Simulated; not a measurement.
TiPbO3:
```cif
data_O3PbTi
_chemical_formula_sum 'Ti1 Pb1 O3'
_space_group_name_H-M_alt 'P 1'
_space_group_IT_number 1
_cell_length_a 3.85877
_cell_length_b 3.85877
_cell_length_c 4.26962
_cell_angle_alpha 90.000
_cell_angle_beta 90.000
_cell_angle_gamma 90.000
loop_
_space_group_symop_operation_xyz
  'x, y, z'
loop_
_atom_site_label
_atom_site_type_symbol
_atom_site_fract_x
_atom_site_fract_y
_atom_site_fract_z
_atom_site_occupancy
Ti1 Ti 0.50000 0.50000 0.58316 1
Pb1 Pb 0.00000 0.00000 0.12350 1
O1 O 0.00000 0.50000 0.49396 1
O2 O 0.50000 0.00000 0.49396 1
O3 O 0.50000 0.50000 0.99563 1
```

Relaxed with PBEsol.

**Question.** Which orbitals make up the states near the band edges in plane-wave PAW PBEsol?

**Answer.** Top 1 eV of the valence band: O 2p 74 %, Pb 6s 17 %. Bottom 1 eV of the conduction band: Ti 3d 85 %, O 2p 9 %. Projections are on Löwdin-orthogonalised atomic valence shells; empty p or d shells of many metals are not among them.

**Question.** Tabulate the density of states.

**Answer.** States/eV per cell of 5 atoms, in 0.25 eV bins, energy from the valence-band maximum.

```
E (eV)  total  O 2p  Ti 3d  Pb 6p
------  -----  ----  -----  -----
-7.87    0.26  0.09   0.03   0.00
-7.62    3.43  1.02   0.24   0.05
-7.37    3.00  0.86   0.15   0.04
-7.12    0.77  0.20   0.02   0.00
-6.87    0.36  0.09   0.01   0.00
-6.62    0.16  0.04   0.00   0.00
-6.37    0.02  0.00   0.00   0.00
-6.12    0.00  0.00   0.00   0.00
-5.87    0.00  0.00   0.00   0.00
-5.62    0.00  0.00   0.00   0.00
-5.37    0.22  0.13   0.04   0.04
-5.12    1.24  0.79   0.22   0.20
-4.87    3.71  2.58   0.58   0.32
-4.62    3.98  2.79   0.65   0.32
-4.37    3.79  2.68   0.63   0.31
-4.12    5.16  3.76   0.77   0.44
-3.87    4.27  3.04   0.72   0.30
-3.62    4.55  3.25   0.71   0.27
-3.37    3.10  2.27   0.48   0.15
-3.12    2.48  1.87   0.35   0.10
-2.87    4.69  3.70   0.54   0.16
-2.62    4.12  3.28   0.47   0.12
-2.37    2.99  2.35   0.30   0.08
-2.12    5.96  5.04   0.44   0.09
-1.87    5.03  4.42   0.29   0.08
-1.62    3.98  3.50   0.18   0.09
-1.37    4.51  3.88   0.16   0.14
-1.12    3.45  2.90   0.10   0.10
-0.87    3.16  2.37   0.12   0.12
-0.62    1.22  0.91   0.03   0.05
-0.37    0.32  0.20   0.01   0.02
-0.12    0.09  0.06   0.00   0.00
0.13     0.00  0.00   0.00   0.00
0.38     0.00  0.00   0.00   0.00
0.63     0.00  0.00   0.00   0.00
0.88     0.00  0.00   0.00   0.00
1.13     0.00  0.00   0.00   0.00
1.38     0.00  0.00   0.00   0.00
1.63     0.01  0.00   0.01   0.00
1.88     0.41  0.02   0.39   0.00
2.13     0.59  0.04   0.53   0.01
2.38     0.82  0.08   0.69   0.04
2.63     2.04  0.22   1.61   0.14
2.88     4.67  0.55   3.56   0.37
3.13     8.16  1.11   6.09   0.73
3.38     5.96  1.02   4.29   0.48
3.63     1.98  0.37   1.26   0.26
3.88     0.75  0.11   0.21   0.32
4.13     1.16  0.16   0.33   0.48
4.38     2.16  0.31   0.70   0.82
4.63     3.19  0.52   1.28   0.96
4.88     2.69  0.50   1.21   0.67
5.13     2.41  0.49   0.96   0.70
5.38     2.83  0.66   0.86   1.06
5.63     5.30  1.21   1.55   2.12
5.88     2.68  0.61   0.78   1.08
6.13     4.74  0.95   1.11   2.33
6.38     5.03  1.05   1.01   2.69
```

Space group P4mm. Symmetry was held in the PBEsol relaxation. The run is not spin-polarised. Spin–orbit coupling is left out wherever it is not named.

Potentials: the earlier of the program's two PAW sets. The files were generated under PBE; for other functionals the program regenerates the frozen cores, and for LDA and PBEsol the local potential too.
